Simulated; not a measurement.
# Relaxation path: BaSn3Pd

DFT, PBEsol, PAW with the program's default frozen-core files, scalar-relativistic; a Γ-centred 9×9×9 k mesh, Fermi–Dirac smearing of 0.05 eV, no spin polarisation. The run relaxes cell and atoms at a target pressure of 0 GPa.

Command: `dft run input.yaml --threads 2 --pin off --max-ram 5120MiB --backend cpu --events-out ev --progress --plain --runs-dir out` It took 2.3 min on 2 threads of Arm Neoverse V1, on a shared host, peak memory 0.66 GiB.

```yaml
crystal:
  lattice:
    - [-2.468375871, 2.468375871, 5.6351129816]
    - [2.468375871, -2.468375871, 5.6351129816]
    - [2.468375871, 2.468375871, -5.6351129816]
  atoms:
    - { symbol: Ba, position: [0.99998907, 0.99998907, 0.0] }
    - { symbol: Sn, position: [0.24953956, 0.74953956, 0.5] }
    - { symbol: Sn, position: [0.41255571, 0.41255571, 0.0] }
    - { symbol: Sn, position: [0.74953956, 0.24953956, 0.5] }
    - { symbol: Pd, position: [0.65037858, 0.65037858, 0.0] }
kpoints:
  mp_grid: { grid: [9, 9, 9] }
scf:
  occupations: { method: fermi_dirac, width: 0.05 }
hamiltonian:
  xc: pbesol
  pseudopotentials: { kind: paw }
output:
  forces: true
  stress: true
  eigenvalues: true
relax:
  f_tol: 0.005
  max_steps: 50
  cell: {}
```

Each step lists its free energy a cell above the last geometry, the pressure, the cell vectors (Å), and Cartesian positions (Å) with forces (eV/Å).

The first step:

```
step 1  dF = 39.77 meV  P = -2.24 GPa
  cell -2.4684 2.4684 5.6351  2.4684 -2.4684 5.6351  2.4684 2.4684 -5.6351
  Ba 0.0000 0.0000 11.2701   0.0000 0.0000 -0.0451
  Sn 2.4684 0.0000 2.8124   0.0000 0.0000 -0.0354
  Sn 0.0000 0.0000 4.6496   0.0000 0.0000 0.1320
  Sn 0.0000 2.4684 2.8124   0.0000 0.0000 -0.0354
  Pd 0.0000 0.0000 7.3299   0.0000 0.0000 -0.0162
```

Spin–orbit coupling is left out, which matters for the heavy atoms. The PAW files were made under PBE.

Problem. Where does the relaxation end, and by which steps?

Solution. After 4 geometries, with conventional a, b, c = 4.871, 4.871, 11.146 Å, at 26.446 Å³/atom (-3.72 % against the start) in space group I4mm, with a shortest distance of 2.629 Å. The further steps:
```
step 2  dF = 6.31 meV  P = 1.00 GPa
  cell -2.4209 2.4209 5.5564  2.4209 -2.4209 5.5564  2.4209 2.4209 -5.5564
  Ba 0.0000 0.0000 11.1032   0.0000 0.0000 -0.0003
  Sn 2.4209 0.0000 2.7763   0.0000 0.0000 -0.0098
  Sn 0.0000 0.0000 4.5938   0.0000 0.0000 0.0970
  Sn 0.0000 2.4209 2.7763   0.0000 0.0000 -0.0098
  Pd 0.0000 0.0000 7.2213   0.0000 0.0000 -0.0771
step 3  dF = 0.10 meV  P = -0.07 GPa
  cell -2.4361 2.4361 5.5759  2.4361 -2.4361 5.5759  2.4361 2.4361 -5.5759
  Ba 0.0000 0.0000 11.1413   0.0000 0.0000 -0.0160
  Sn 2.4361 0.0000 2.7821   0.0000 0.0000 0.0117
  Sn 0.0000 0.0000 4.6178   0.0000 0.0000 -0.0006
  Sn 0.0000 2.4361 2.7821   0.0000 0.0000 0.0117
  Pd 0.0000 0.0000 7.2479   0.0000 0.0000 -0.0069
step 4  dF = 0.00 meV  P = -0.01 GPa
  cell -2.4356 2.4356 5.5728  2.4356 -2.4356 5.5728  2.4356 2.4356 -5.5728
  Ba 0.0000 0.0000 11.1330   0.0000 0.0000 -0.0049
  Sn 2.4356 0.0000 2.7818   0.0000 0.0000 0.0003
  Sn 0.0000 0.0000 4.6149   0.0000 0.0000 0.0032
  Sn 0.0000 2.4356 2.7818   0.0000 0.0000 0.0003
  Pd 0.0000 0.0000 7.2434   0.0000 0.0000 0.0009
step 5  dF = 1.08 meV  P = 0.00 GPa  (same geometry on a basis chosen anew; earlier energies don't compare to the last digit)
  cell -2.4356 2.4356 5.5728  2.4356 -2.4356 5.5728  2.4356 2.4356 -5.5728
  Ba 0.0000 0.0000 11.1330   0.0000 0.0000 -0.0048
  Sn 2.4356 0.0000 2.7818   0.0000 0.0000 0.0005
  Sn 0.0000 0.0000 4.6149   0.0000 0.0000 0.0031
  Sn 0.0000 2.4356 2.7818   0.0000 0.0000 0.0005
  Pd 0.0000 0.0000 7.2434   0.0000 0.0000 0.0007
```
